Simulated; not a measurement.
## HfH₂ single point

input.yaml

```yaml
crystal:
  lattice:
    - [3.154179, 0.0, 0.0]
    - [-1.577089, 2.731603, 0.0]
    - [0.0, 0.0, 3.407188]
  atoms:
    - { symbol: H, position: [0.3333, 0.6667, 0.5] }
    - { symbol: H, position: [0.6666, 0.3333, 0.5] }
    - { symbol: Hf, position: [0.0, 0.0, 0.0] }
  symmetry: { tolerance: 0.0003 }
kpoints:
  mp_grid: { grid: [12, 12, 10], shift: [0, 0, 0] }
  band_path:
    path:
      - [0.0, 0.0, 0.0]
      - [0.49999974, 3.5e-07, 0.0]
      - [0.33333316, 0.33333386, 0.0]
      - [0.0, 0.0, 0.0]
      - [0.0, 0.0, 0.5]
      - [0.49999974, 3.5e-07, 0.5]
      - [0.33333316, 0.33333386, 0.5]
      - [0.0, 0.0, 0.5]
      - [0.49999974, 3.5e-07, 0.5]
      - [0.49999974, 3.5e-07, 0.0]
      - [0.33333316, 0.33333386, 0.5]
    npoints: 14
magnetization:
  spin_polarized: false
scf:
  occupations: { method: fermi_dirac, width: 0.058 }
  lower_state_search: "off"
  max_iter: 200
hamiltonian:
  pseudopotentials: { kind: paw }
  xc: lda
basis:
  ecutwfc: 420
  fft_grid_basis: typed
output:
  forces: true
  stress: true
  eigenvalues: true
  bader: true
  populations: true
  elf: true
  write_potential: true
  volumetric_format: npy
  dos:
    e_range: [-12, 8]
    de: 0.05
    projected: { site_lists: { H: [H], Hf: [Hf] } }
  write_density: true
checkpoint:
  read: saved_state
```

Run as

```sh
dft run input.yaml --threads 1 --pin off --max-ram 2560MiB --backend cpu --events-out ev --progress --plain --runs-dir out
```

The run starts from an earlier solution of this cell. 

Parts of the output:

```
Warning: the atoms were moved onto the symmetric positions of the space group found under crystal.symmetry.tolerance 3.0e-4 (fractional; no operation is sought that the atoms, as they stand in a round, miss by more than twice it, and no atom is moved by as much as it), and the run uses the moved positions.
Pseudopotentials: kind: paw
Pseudopotential: H, paw, valence charge 1, recommended cutoff 420 eV (normal), H.paw
Pseudopotential: Hf, paw, valence charge 26, recommended cutoff 420 eV (normal), Hf.paw
Functional definition: SPW92
  exchange = slater_x
  correlation = pw_c
Crystal: 3 atoms, lattice volume = 29.356 Å³
Basis set: ecut = 420 eV, 563 PW (Γ)
Bands: 18, of which v1, the nominal top of the filled ones, is band 14 counted from 1 (13 counted from 0)
Symmetry: 24 space group operations
Space group: P6/mmm (ITA 191), of the structure as read, at distance tolerance 9.3e-4 Å
k-points: 114 of 1440
Initial density: read from a saved state, or passed on in memory by an earlier SCF of this step, an earlier step, the calling program or the single point that the run made first
Functional: x = slater, c = lda
SCF iter   1: F=—  Δρ=2.32e-3  dr2=2.05e-3
SCF iter   2: F=—  Δρ=5.75e-4  dr2=8.47e-5
SCF iter   3: F=—  Δρ=2.09e-4  dr2=9.13e-6
SCF iter   4: F=—  Δρ=8.59e-5  dr2=9.28e-7
SCF iter   5: F=—  Δρ=2.33e-5  dr2=7.14e-8
SCF iter   6: F=-15507.4663 eV  Δρ=5.88e-6  dr2=3.05e-9
Free energy (F): -15507.4663 eV
Harris-Foulkes:  -15507.4663 eV  (|F-HF|=2.31e-10)
Internal energy: -15507.4573 eV  (E = F + TS)
E sigma→0 (E₀):  -15507.4618 eV
Entropy (-TS):   -0.0089 eV (-2.973 meV/atom)
Fermi energy:    15.9924 eV
--- Per-component energies (eV) ---
  E_band       = -63.3539
  E_kinetic    = 446.1088
  E_local      = -5695.3948  (includes V_loc(G=0)·N_el)
  E_nonlocal   = -1231.3188
  E_hartree    = 2643.9545
  E_xc         = -313.4881
  E_vxc        = -287.4457  (∫ρ·V_xc dr)
  E_paw        = -6684.9393  (= ΣΔE_a)
  E_vpaw       = 1416.7871  (= ΣTr[D̂ρ^β])
  E_aug_tail   = -0.0019  (compensation charges beyond the density's cutoff)
  E_ewald      = -4674.8349
  E_core_change = 2.4572  (= ΣΔE_core)
  E_smearing   = -0.0089  (= −TS)
--- Stress (GPa, compression-positive) ---
       -9.8649       0.0000       0.0000
        0.0000      -9.8649       0.0000
        0.0000       0.0000     -36.8224
  P = ⅓ Tr σ = -18.8507 GPa (-188.507 kbar)
--- Bader charges: 3 sites ---
  site symbol  charge [e]  shift [e]
     0      H     -0.4226     0.0000
     1      H     -0.4226     0.0000
     2     Hf      0.8453     0.0000
```

Total energies depend on the potentials used, so only differences within one code and one set of settings carry meaning.

Origin: a known structure type with other elements, at an estimated volume, so it need not be a known compound. Caveats: atoms or cell far from equilibrium.

It took 12 s on 1 thread of Arm Neoverse V2, on a shared host, peak memory 0.35 GiB, starting from a saved density.
